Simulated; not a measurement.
GdS (rock salt, Fm-3m), PBE in a plane-wave PAW code, all energies at zero smearing, with the estimated change up to a 700 eV cutoff added, with one set of potentials and settings (totals compare only within such a set). Cell of 4 atoms (2 Gd, 2 S): -20476.980 eV.

| element | reference phase | E (eV/atom) |
|---|---|---|
| Gd | P6_3/mmc, 2 atoms in the cell, run antiferromagnetic (real Gd orders ferromagnetically) | -9332.2281 |
| S | Fddd, 32 atoms in the cell | -902.0599 |

Formation energy per atom, worked out: (-20476.980 − 2×(-9332.2281) − 2×(-902.0599))/4 = -2.101 eV/atom (-203 kJ per mol of atoms), at 0 K, without zero-point energy or fitted corrections.

The workflow started from a Materials Project entry (that database holds measured and hypothetical structures alike); the Crystallography Open Database copy checked does not list it. Whether it is the stable phase at ambient conditions was not checked. The cell was relaxed with PBE under the symmetry of its start, as lowered by the spin order; its stability against distortions is not shown here. Spin order of the final state: antiferromagnetic, chosen from 3 collinear starts compared on coarse meshes (ties went to the first, and starts can fall back to one state), not a proven ground state. Caveat: open 4f shells can settle in a state that is not the lowest. No Hubbard U is applied. The references are the lowest solids computed at this level, not always the standard phases. Spin–orbit coupling is left out wherever it is not named.

Potentials: the later of the program's two PAW sets.
